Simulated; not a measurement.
## Notes on Cs2NaTlCl6

```
Na Tl Cs Cl
1.0
     0.02474    5.35647    5.21493
     5.31783    0.02338    5.21629
     5.28699    5.32699    0.05423
Na Tl Cs Cl
1 1 2 6
Direct
  0.02923 0.00767 0.99650
  0.49667 0.48058 0.53039
  0.23785 0.25148 0.26293
  0.76451 0.72547 0.71422
  0.71953 0.26407 0.23512
  0.25772 0.74752 0.26834
  0.25305 0.71283 0.76421
  0.73284 0.22223 0.78844
  0.24391 0.26365 0.74558
  0.75662 0.72468 0.26328
```

Method: a composed functional ({exchange: {rpw86: 0.39, pbe: 0.61}, correlation: pbe}), no spin polarisation; PAW, plane waves to 420 eV, 3×3×3 (shifted by 0.5, 0.5, 0.5 steps) mesh, fermi-dirac occupations (width 0.1 eV), atoms fixed.

**Band edges.** Within 0.7 eV of the edges, the states project mainly on Cl p (97 %) below the gap and on Cl p (47 %) and Tl s (42 %) above it.
**Contacts.** Tl–Cl at 2.45 Å: least valence density 0.51 e/Å³ and ELF 0.28 there. Na–Cl at 2.45 Å: least valence density 0.17 e/Å³ and ELF 0.04 there, a closed-shell (ionic or weak) contact. Cs–Cl at 3.42 Å: least valence density 0.09 e/Å³ and ELF 0.06 there, a closed-shell (ionic or weak) contact. These are pseudo-fields; inside the PAW spheres they differ from the all-electron ones.
**Electronic structure.** The gap on the k mesh is 2.07 eV; the mesh may miss the band edges, so the true gap of this level can be smaller.
**Charges.** Bader charges in e: Cs +0.86, Na +0.86, Tl +1.31, Cl -0.69 to -0.62. In the mean Tl gives up most and Cl takes most.
**Forces.** The largest is on Tl2: 1.74 eV/Å, components (-1.19, -0.10, 1.26). It makes 135° with the line to a nearest neighbour, Cl9 at 2.45 Å, pointing away from it.
**Stress.** The pressure is 3.1 GPa (compression positive), so with the atoms held at these fractions the cell would first expand; the forces are large, so a full relaxation may end otherwise. The principal stresses 2.1, 3.0, 4.1 GPa differ, so its shape would change too.

Origin: a cell with some sites substituted, so it need not be a known compound. Caveats: an odd or shifted mesh can miss the band edges, so this level's true gap may be smaller; no spin-orbit coupling, which can shift this gap by tenths of an eV; atoms or cell far from equilibrium; forces of this functional can be a tenth off on these datasets.

The run behind this (10 atoms in its input) took 1.8 min of wall time on one thread (processor not recorded). The program was a development build.
